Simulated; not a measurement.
**How the vibrations of Zn₃PbO change with volume**

Computed with DFT PBE, scalar-relativistic, plane waves, PAW. Plane waves to 420 eV; Γ-centred k mesh 8×8×8; Fermi-Dirac smearing of 0.15 eV. No spin polarisation. Phonons by linear response, acoustic sum rule imposed.

The cell, relaxed at this level:
Space group Pm-3m (No. 221). a = 4.417 Å, b = 4.417 Å, c = 4.417 Å, α = 90.00°, β = 90.00°, γ = 90.00°
```tsv
atom	site	symmetry	x	y	z
Zn	3c	4/mm.m	0.0000	0.5000	0.5000
Pb	1a	m-3m	0.0000	0.0000	0.0000
O	1b	m-3m	0.5000	0.5000	0.5000
```

Its imaginary modes show that this cell, built by swapping an element in a database structure, isn't a minimum of the energy. In a metal, frequencies depend on the k mesh and the smearing, soft modes most. Spin–orbit coupling is left out, which matters for heavy elements. A semilocal functional can close a gap that the real compound has.

Cells at 0.98 and 1.02 times the equilibrium volume were relaxed in shape and atoms as far as symmetry leaves them free; γ = −d ln ν / d ln V, modes matched by rank.

Question: Give the optical frequencies at Γ (cm⁻¹) at the three volumes and the mode Grüneisen parameters.

Answer:
```csv
0.98 V,V,1.02 V,γ,degeneracy
153i,157i,161i,–,3
42i,44i,45i,–,3
76,71,67,3.38,3
176,157,139,5.76,3
```

i marks imaginary modes: the cell is unstable against these displacements at all three volumes, and γ isn't given for them.

Question: What pressures hold the two strained cells, and what bulk modulus follows?

Answer: 1.38 GPa at 0.98 V and -1.22 GPa at 1.02 V, so B = −dP/d ln V ≈ 65 GPa.

Wall times, where recorded: PBE single point (2 runs, 5 atoms), 2.9 to 3 s each; PBE cell relaxation (5 atoms), 14 s; PBE phonon run (3 runs), 82 to 88 s each. They ran on one thread (processor not recorded). Each time covers all that its run computed. The program was a development build.
